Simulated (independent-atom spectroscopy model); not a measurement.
Calculated for a thin film: kinematic factor at the mean atomic weight, Rutherford cross section in the laboratory frame with L'Ecuyer screening, area = atoms × cross section. Energy loss, isotope splitting and nuclear resonances are left out, resolution is ideal, and atoms about as light as the ion give no peak. Conditions: 1.5 MeV ⁴He ions, scattering angle 150°.

**Question.** Which composition gives this spectrum?

```csv
energy (keV),relative intensity
923,15.4
1164,87.4
1377,100.0
```

In this model the signal per atom, relative to the largest, is 0.0441 for the peak at 923, 0.146 for the peak at 1164, 1.00 for the peak at 1377.

A. Lu₂Co₁₂P₇
B. Lu₂Co₂₄P₉
C. Lu₂Co₂₄P₅
D. Lu₂Co₆P₇

**Answer.** A. Assignments: 923 P, 1164 Co, 1377 Lu. Intensity over signal per atom gives P 15.4/0.0441 ≈ 350, Co 87.4/0.146 ≈ 600, Lu 100.0/1.00 ≈ 100, in the ratio 7 : 12 : 2.
